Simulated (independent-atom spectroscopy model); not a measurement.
## Electron backscattering and penetration of YbPrS₃

Material: YbPrS₃, density 5.504 g/cm³ (from a DFT-relaxed cell). Monte Carlo simulation with 6000 electron tracks, free-atom Dirac elastic cross sections and the Joy-Luo stopping power; no straggling, secondaries or channelling.

Beam tilt 70° from the normal.

```tsv
beam (keV)	backscatter coefficient	mean exit energy / beam energy	depth holding 99 % of tracks (nm)	median deposition depth (nm)	radius holding 90 % of exits (nm)
2	0.59	0.76	46	8.8	28
3	0.60	0.78	82	17	51
5	0.62	0.80	170	39	100
```

Run: 0.29 s of CPU time on 1 thread of Intel(R) Xeon(R) Processor @ 2.60GHz (shared host), peak memory 0.87 GiB.
